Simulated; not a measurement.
InGaP2:
```yaml
crystal:
  lattice:
    - [2.02674, 1.17014, 6.64481]
    - [-2.02674, 1.17014, 6.64481]
    - [0.00000, -2.34027, 6.64481]
  atoms:
    - { symbol: In, position: [0.49949, 0.49949, 0.49949] }
    - { symbol: Ga, position: [0.99978, 0.99978, 0.99978] }
    - { symbol: P, position: [0.88050, 0.88050, 0.88050] }
    - { symbol: P, position: [0.37024, 0.37024, 0.37024] }
```

Relaxed with PBE. Special points in fractions of this cell's reciprocal vectors: Γ (0.000, 0.000, 0.000); T (0.500, 0.500, 0.500); H2 (0.813, 0.187, 0.500); H0 (0.500, -0.187, 0.187); L (0.500, 0.000, 0.000); S0 (0.344, -0.344, 0.000); S2 (0.656, 0.000, 0.344); F (0.500, 0.000, 0.500).

Task: List the band energies nearest the valence-band maximum at these points for PBE with spin–orbit coupling (plane waves, PAW).

Result: In eV from the valence-band maximum; about four levels below and three above (degenerate sets whole), none deeper than 8.9 eV; points with the same levels are listed once.

```json
[
 {"k": "Γ", "below": "-0.06 -0.06 0.00 0.00", "above": "0.50 0.50 1.58 1.58"},
 {"k": "T", "below": "-0.45 -0.45 -0.36 -0.36", "above": "1.10 1.10 2.30 2.30"},
 {"k": "H2", "below": "-2.11 -2.10 -1.90 -1.85", "above": "2.52 2.56 2.65"},
 {"k": "L", "below": "-2.14 -2.14 -1.62 -1.62", "above": "1.96 1.96 2.83 2.83"},
 {"k": "S0", "below": "-2.23 -2.18 -1.87 -1.85", "above": "2.32 2.34 3.40 3.41"},
 {"k": "F", "below": "-1.16 -1.16 -1.01 -1.01", "above": "1.20 1.20 1.68 1.68"}
]
```

Space group R3m. The first step of the workflow began from a Materials Project structure, measured or hypothetical; the Crystallography Open Database copy checked does not list it. With In and Ga taken as one species the cell has the higher symmetry F-43m, so it may be an ordered model of a mixed-site phase. Whether it is the stable phase at ambient conditions was not checked. The cell was relaxed with PBE under the symmetry of its start; of distortions, only those at the zone centre were tested.

Potentials: the later of the program's two PAW sets.
